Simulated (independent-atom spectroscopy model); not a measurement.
## X-ray reflectivity of Zr / InP

Calculated: specular X-ray reflectivity by Parratt recursion with Névot-Croce roughness and Henke factors; no beam divergence or background; θ is the grazing angle of incidence, not 2θ. Photon energy 8047.8 eV; layers from the top.

```tsv
layer	density (g/cm³)	thickness (nm)	roughness of its top (nm)
Zr	5.97	45.5	0.33
InP	4.81	substrate	0.56
```

```tsv
θ (°)	log₁₀ R
0.07	-0.01
0.09	-0.01
0.11	-0.02
0.13	-0.02
0.15	-0.03
0.17	-0.03
0.19	-0.03
0.21	-0.04
0.23	-0.05
0.25	-0.06
0.27	-0.07
0.29	-0.09
0.31	-0.13
0.33	-0.26
0.35	-0.61
0.37	-0.82
0.39	-1.09
0.41	-1.09
0.43	-1.37
0.45	-1.50
0.47	-1.45
0.49	-1.64
0.51	-1.87
0.53	-1.81
0.55	-1.82
0.57	-2.03
0.59	-2.19
0.61	-2.11
0.63	-2.11
0.65	-2.30
0.67	-2.47
0.69	-2.39
0.71	-2.36
0.73	-2.50
0.75	-2.70
0.77	-2.67
0.79	-2.59
0.81	-2.66
0.83	-2.86
0.85	-2.94
0.87	-2.83
0.89	-2.82
0.91	-2.97
0.93	-3.14
0.95	-3.09
0.97	-3.01
0.99	-3.07
1.01	-3.25
1.03	-3.33
1.05	-3.23
```

The reflectivity stays below one half from 0.35° on. Away from its ends the grid shows 8 minima deeper than 0.02 in log₁₀ R, and log₁₀ R is -3.2 at 1.05°.
